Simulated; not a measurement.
According to r²SCAN in a plane-wave PAW code, Hf2SiB2 in the hexagonal phase (P-6m2; Hf on 2h, Si on 1a, B on 1b, B on 1f) relaxes to a = 3.145 Å, c = 7.670 Å. Its formation energy from the elements is -0.83 eV/atom, with no fitted shifts.

Electronic character: metallic (no gap). Gap from r²SCAN with spin–orbit coupling: none (metallic).

The bulk modulus is 186 GPa. Bader charges are Hf +1.45, Si -1.07, B -0.94 to -0.89 e.

The start of the workflow was typed in or built on a structure type; neither database checked (COD, Materials Project) lists it. Its standing as an ambient phase is unchecked. The cell was relaxed with r²SCAN under the symmetry of its start; its stability against distortions is not shown here. No spin polarisation was allowed. The references are the lowest solids computed at this level, not always the standard phases. Scalar-relativistic: spin–orbit coupling is off unless named, which matters more the heavier the elements.

Potentials: the earlier of the program's two PAW sets. The files were generated under PBE; for other functionals the program regenerates the frozen cores, and for LDA and PBEsol the local potential too.
